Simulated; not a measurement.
## AlCl2, settings compared

Launch command:

```bash
dft run input.yaml --threads 1 --pin off --max-ram 2560MiB --backend cpu --events-out ev --progress --plain --runs-dir out
```

input.yaml:

```yaml
crystal:
  lattice:
    - [0.0, 0.0, 5.422553]
    - [5.447988, 0.0, 0.0]
    - [2.723994, 5.089452, -2.711276]
  atoms:
    - { symbol: Cl, position: [0.11501, 0.09919, 0.23002] }
    - { symbol: Cl, position: [0.88499, 0.90081, 0.76998] }
    - { symbol: Cl, position: [0.38499, 0.32921, 0.76998] }
    - { symbol: Cl, position: [0.61501, 0.67079, 0.23002] }
    - { symbol: Al, position: [0.25, 0.0, 0.0] }
    - { symbol: Al, position: [0.75, 0.0, 0.0] }
  symmetry: { tolerance: 0.0003 }
kpoints:
  mp_grid: { grid: [4, 4, 4], shift: [0, 0, 0] }
magnetization:
  spin_polarized: false
scf:
  occupations: { method: fermi_dirac }
hamiltonian:
  pseudopotentials: { kind: paw }
  xc: pbe
basis:
  ecutwfc: 420
output:
  forces: true
  stress: true
  eigenvalues: true
```

Origin of the cell: a known structure type with other elements, at an estimated volume, so it need not be a known compound.

The smearing width isn't typed, so it takes its default of 0.1 eV.

Output of this run (shortened):

```
Pseudopotentials: kind: paw
Pseudopotential: Cl, paw, valence charge 7, recommended cutoff 420 eV (normal), Cl.paw
Pseudopotential: Al, paw, valence charge 3, recommended cutoff 420 eV (normal), Al.paw
Functional definition: PBE
  exchange = pbe_x(kappa = kappa, mu = beta*pi^2/3)
  correlation = pbe_c(beta = beta)
Crystal: 6 atoms, lattice volume = 150.353 Å³
Basis set: ecut = 420 eV, 2941 PW (Γ), exchange–correlation on 80×80×90 points (8 copies of the dense FFT grid, shifted against one another)
Bands: 23, of which v1, the nominal top of the filled ones, is band 17 counted from 1 (16 counted from 0)
Symmetry: 8 space group operations
Space group: Ibam (ITA 72), of the structure as read, at distance tolerance 1.6e-3 Å
k-points: 18 of 64
[… 4 lines left out …]
Initial density: superposition of atomic densities (neutral atoms: chi_scale 0, normalization atom), corrected by the library's trained network
Functional: x = pbe(κ = 0.804, μ = 0.219515), c = pbe(β = 0.066725)
SCF iter   1: F=—  HF=-5394.275401 eV  Δρ=5.29e-3  dr2=8.66e-2
SCF iter   2: F=—  HF=-5394.264795 eV  Δρ=3.32e-3  dr2=3.81e-2
SCF iter   3: F=—  HF=-5394.267133 eV  Δρ=1.04e-3  dr2=4.50e-3
SCF iter   4: F=—  HF=-5394.268282 eV  Δρ=3.31e-4  dr2=4.17e-4
SCF iter   5: F=—  HF=-5394.268554 eV  Δρ=1.03e-4  dr2=3.11e-5
SCF iter   6: F=—  HF=-5394.268680 eV  Δρ=3.48e-5  dr2=4.08e-6
SCF iter   7: F=—  HF=-5394.268683 eV  Δρ=9.72e-6  dr2=3.01e-7
SCF iter   8: F=-5394.268683 eV  HF=-5394.268683 eV  Δρ=2.84e-6  dr2=3.01e-8
SCF 1 converged in 8 iterations: F = -5394.268683 eV  dr2 = 3.01e-8
SCF converged after 8 iterations
Free energy (F): -5394.268683 eV
Harris-Foulkes:  -5394.268683 eV  (|F-HF|=1.48e-8)
Internal energy: -5394.101348 eV  (E = F + TS)
E sigma→0 (E₀):  -5394.185015 eV
Entropy (-TS):   -0.167335 eV (-27.889 meV/atom)
Fermi energy:    6.885923 eV
--- Per-component energies (eV) ---
  E_band       = -138.967421
  E_kinetic    = 704.777524
  E_local      = -1247.398656  (includes V_loc(G=0)·N_el)
  E_nonlocal   = 136.509501
  E_hartree    = 405.864507
  E_xc         = -511.210570
  E_vxc        = -550.172130  (∫ρ·V_xc dr)
  E_paw        = -3571.841964  (= ΣΔE_a)
  E_vpaw       = 5.587255  (= ΣTr[D̂ρ^β])
  E_aug_tail   = 0.000359  (compensation charges beyond the density's cutoff)
  E_ewald      = -1310.802049
  E_smearing   = -0.167335  (= −TS)
  Σ components = -5394.268683   (vs F -5394.268683, Δ=0.00e0)
--- Forces (eV/Å), atoms counted from 1 ---
  atom   1  Cl     2.051705     2.069022     0.000000
  atom   2  Cl    -2.051705    -2.069022    -0.000000
  atom   3  Cl     2.051705    -2.069022    -0.000000
  atom   4  Cl    -2.051705     2.069022     0.000000
  atom   5  Al    -0.000000     0.000000    -0.000000
  atom   6  Al     0.000000    -0.000000     0.000000
  max |Σ_I F_I| component: 0.00e0 eV/Å
--- Stress (GPa, compression-positive) ---
       10.737113      -0.000000       0.000000
       -0.000000      10.616927      -0.000000
        0.000000      -0.000000      17.242883
  P = ⅓ Tr σ = 12.8656 GPa (128.656 kbar)
```

The same input was run again with these changes:

1. `scf.occupations.method` fermi_dirac → tetrahedron; `scf.mixing.preconditioner` default → ldos
2. `basis.ecutwfc` 420 → "14.7 Ry"; `scf.occupations.method` fermi_dirac → tetrahedron
3. `magnetization` { spin_polarized: false } → { spin_polarized: true, initial_magnetization: 7 }; `scf.max_iter` default → 80; typed moments: none

| run | end | SCF iterations | P (GPa) | max force component (eV/Å) | moment (μB) | ΔE(σ→0) (meV/atom) |
| --- | --- | --- | --- | --- | --- | --- |
| base | converged | 8 | 12.87 | 2.069 | – | 0 |
| 1 | input refused | 0 | – | – | – | – |
| 2 | converged | 8 | 14.75 | 2.378 | – | 335.32 |
| 3 | converged | 19 | 12.87 | 2.069 | 0.00 | 0.00 |

Energies are compared only where functional, datasets, charge and starting cell are the same.

Not properties of the system: run 2 (too coarse or loose: `basis.ecutwfc` = "14.7 Ry").


Run 2: forces and stress under tetrahedra may miss the slope of the energy; the cutoff lies below the datasets' advice.
Run 3: a starting moment was lost.

The base run took 3 s on 1 thread of Intel(R) Xeon(R) Platinum 8488C (Sapphire Rapids), with other jobs on the host, peak memory 0.44 GiB, from the program's own first density.
